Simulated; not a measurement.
**K4ZnP2: a first pass over candidate cells**

All numbers below come from DFT PBE, scalar-relativistic, plane waves, PAW. Each cell gets a short relaxation within its symmetry: 420 eV, a coarse mesh through Γ, smearing of 0.2 eV, at most 16 steps to 0.08 eV/Å and 0.8 GPa. No spin polarisation. Energies are free energies per atom, good to about 0.1 eV/atom between metallic cells, end volumes are rough, and groups of ends are read at 0.1 Å.

The candidates are structure types from databases with the species swapped and random cells on Wyckoff sites, with guessed sizes.

| # | made from | sites | V start (Å³/atom) |
| --- | --- | --- | --- |
| 1 | Sr4P2O cell (I4/mmm) | K 4e, 4c; Zn 2b; P 4e | 31.0 |
| 2 | random sites (P-4) | K 4h; Zn 1b; P 2e | 30.0 |
| 3 | Cu2WS4 cell (P-42m) | K 4n; Zn 1a; P 2e | 33.4 |
| 4 | random sites (Fmmm) | K 8i, 8h; Zn 4a; P 8e | 32.3 |
| 5 | K4HgP2 cell (R-3m) | K 6c, 6c; Zn 3a; P 6c | 33.8 |
| 6 | random sites (R3m) | K 9b, 3a; Zn 3a; P 3a, 3a | 32.3 |
| 7 | random sites (P-6m2) | K 2i, 2h; Zn 1a; P 2g | 28.1 |
| 8 | NaCr2S4 cell (P2/m) | K 2m, 2n; Zn 1c; P 1e, 1a | 28.5 |
| 9 | Sr2SnO4 cell (I4/mmm) | K 4e, 4c; Zn 2a; P 4e | 23.3 |
| 10 | random sites (C2/m) | K 4i, 4f; Zn 2d; P 4e | 28.3 |
| 11 | random sites (I4/mmm) | K 8i; Zn 2a; P 4d | 35.1 |
| 12 | random sites (Immm) | K 8n; Zn 2d; P 2b, 2a | 33.3 |
| 13 | random sites (R-3m) | K 9d, 3a; Zn 3b; P 6c | 27.7 |
| 14 | random sites (F-43m) | K 16e; Zn 4a; P 4c, 4d | 29.6 |
| 15 | random sites (Immm) | K 8l; Zn 2a; P 4f | 30.8 |
| 16 | K2H4Pt cell (I4/mmm) | K 8h; Zn 2a; P 4d | 30.4 |
| 17 | La2CuO4 cell (Fmmm) | K 8e, 8i; Zn 4a; P 8i | 24.6 |
| 18 | La2ZnBi4 cell (P-4m2) | K 2g, 1b, 1a; Zn 1c; P 2g | 30.9 |
| 19 | BaAl2Te4 cell (I422) | K 8j; Zn 2a; P 4c | 35.1 |
| 20 | random sites (I4/mmm) | K 4d, 4e; Zn 2b; P 4c | 34.5 |
| 21 | random sites (P6/mmm) | K 4h; Zn 1a; P 2c | 31.1 |
| 22 | CdIn2Se4 cell (I-42m) | K 8i; Zn 2b; P 4d | 31.0 |
| 23 | random sites (R-3m) | K 9e, 3a; Zn 3b; P 6c | 31.2 |
| 24 | random sites (P-3m1) | K 3e, 1a; Zn 1b; P 2d | 30.7 |

Question: Which candidates end lowest after the short relaxation, and how do the others rank?

Answer: The lowest end has space group R-3m (No. 166) and 34.9 Å³/atom; only candidate 5 reaches it. The lowest start before relaxing, candidate 5, is that one.

```csv
#,E start (eV/atom),E end (eV/atom),end group,V end (Å³/atom),finished,same end as
5,0.03,0.00,R-3m,34.9,yes,-
7,0.42,0.15,P-6m2,40.0,yes,-
23,1.31,0.27,R-3m,42.3,stopped early,-
15,0.50,0.31,Immm,32.1,yes,-
17,1.39,0.41,Fmmm,43.1,yes,-
1,0.98,0.41,I4/mmm,42.0,yes,-
9,1.85,0.41,I4/mmm,41.5,yes,1
18,0.68,0.42,P-4m2,29.0,yes,-
12,1.59,0.45,Immm,27.2,stopped early,-
19,1.03,0.46,I4/mmm,32.3,yes,-
6,1.34,0.48,R3m,34.2,stopped early,-
16,2.92,0.49,I4/mmm,31.5,yes,-
2,1.20,0.52,P-4,44.8,yes,-
10,1.02,0.52,Fmmm,32.7,yes,-
11,3.11,0.55,I4/mmm,52.3,stopped early,-
8,1.21,0.58,P2/m,46.0,yes,-
13,0.70,0.60,R-3m,32.4,yes,-
20,1.60,0.64,I4/mmm,32.2,yes,-
3,1.37,0.68,P-42m,39.7,yes,-
22,1.29,0.73,I-42m,54.0,yes,-
21,1.85,0.91,P6/mmm,35.8,yes,-
24,2.26,0.92,P6/mmm,37.0,yes,-
4,2.90,1.05,Fmmm,52.3,yes,-
14,1.80,1.10,F-43m,60.2,yes,-
```

Energies count from the lowest end; groups are read at 0.1 Å. Cells stopped early, at the step cap or the time limit, are upper bounds. Ends are matched loosely, so a merged end can be a slightly distorted copy, and ends listed apart can be strained forms of one structure.

The runs shown took about 28 CPU minutes on Arm Neoverse V2, a shared host. Some types were kept out of the candidates beforehand, so the set may lack a known form.
